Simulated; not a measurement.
# How far is this Al2O3 from the hull?

Level of theory: DFT PBE, scalar-relativistic, plane waves, PAW. All cells share a 420 eV cutoff and Γ-centred k meshes spaced at most about 0.3 Å⁻¹ (2π included). No spin polarisation.

Formation energies are uncorrected and refer to the elements' standard structures at the same level (O₂ as a molecule).

All energies are static (0 K, no zero-point motion).

The competitors are the elements and 4 reference phases of this chemical system (from databases or known types: Al11O18, Al2O, Al2O3, AlO2), relaxed at the same level; some compounds that the Crystallography Open Database lists (AlO) aren't among them, so the margin is a lower bound.

The candidate was reached from: 3-connected net, bridging atoms on its edges.

```cif
data_structure
_symmetry_space_group_name_H-M 'P 1'
_symmetry_Int_Tables_number 1
_cell_length_a 8.2550
_cell_length_b 8.2550
_cell_length_c 8.2550
_cell_angle_alpha 109.471
_cell_angle_beta 109.471
_cell_angle_gamma 109.471
_cell_volume 433.05
loop_
_atom_site_label
_atom_site_type_symbol
_atom_site_fract_x
_atom_site_fract_y
_atom_site_fract_z
_atom_site_occupancy
Al1 Al 0.75000 0.75000 0.75000 1
Al2 Al 0.50000 0.00000 0.75000 1
Al3 Al 0.00000 0.75000 0.50000 1
Al4 Al 0.75000 0.50000 0.00000 1
O1 O 0.62500 0.87500 0.75000 1
O2 O 0.87500 0.75000 0.62500 1
O3 O 0.75000 0.62500 0.87500 1
O4 O 0.25000 0.87500 0.62500 1
O5 O 0.62500 0.25000 0.87500 1
O6 O 0.87500 0.62500 0.25000 1
```

Q: Is it stable, and against what?

A: Not the lowest form: another structure of the same formula lies lower. Its formation energy is -2.417 eV/atom. The lowest competing phase at this composition is this:

```
phase     space group             source  share of atoms  ΔE_f (eV/atom)
Al2O3  R-3c (No. 167)  Materials Project          1.0000          -2.978
```

The candidate lies 0.56 eV/atom above this phase. Its margin to the true hull is at least that. The candidate matches no cell in the subsets of the Crystallography Open Database and the Materials Project at hand. The margin is far too high for a likely synthesis.
